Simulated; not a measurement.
BAs:
```
BAs
1.0
    3.42900     0.00000     0.00000
   -1.71450     2.96960     0.00000
    0.00000     0.00000     7.40259
B As
3 3
Cartesian
  1.71450   0.00000   3.70129
 -0.85725   1.48480   1.23376
  0.85725   1.48480   6.16882
  1.71450   0.00000   0.00000
 -0.85725   1.48480   4.93506
  0.85725   1.48480   2.46753
```

Relaxed with PBEsol. Special points in fractions of this cell's reciprocal vectors: Γ (0.000, 0.000, 0.000); M (0.500, 0.000, 0.000); K (0.333, 0.333, 0.000); A (0.000, 0.000, 0.500); L (0.500, 0.000, 0.500); H (0.333, 0.333, 0.500).

Problem. List the band energies nearest the valence-band maximum at these points for plane-wave PAW PBEsol with spin–orbit coupling.

Solution. In eV from the valence-band maximum; about four levels below and three above (degenerate sets whole), none deeper than 8.9 eV; points with the same levels are listed once.

| k | below | above |
|---|---|---|
| Γ | -0.96 -0.96 0.00 0.00 | 2.12 2.12 2.13 2.13 |
| M | -2.84 -2.84 -2.53 -2.53 | 0.30 0.30 0.63 0.63 |
| K | -2.63 -2.63 -2.57 -2.56 | 0.67 0.67 2.28 2.29 |
| A | -1.14 -1.14 -0.74 -0.74 | 1.91 1.91 2.46 2.46 |
| L | -3.38 -3.38 -3.01 -3.01 | 1.74 1.74 2.15 2.15 |
| H | -3.26 -3.26 -2.78 -2.78 | 2.71 2.71 3.66 3.66 3.66 |

Space group P6_222. The start of the workflow was typed in or built on a structure type; neither database checked (COD, Materials Project) lists it. It is not the phase usual at ambient conditions (space group No. 216). Symmetry was held in the PBEsol relaxation; of distortions, only those at the zone centre were tested. Its formation energy is positive at this level, so the cell may be metastable or incomplete.

Potentials: the earlier of the program's two PAW sets. The files were generated under PBE; for other functionals the program regenerates the frozen cores, and for LDA and PBEsol the local potential too.
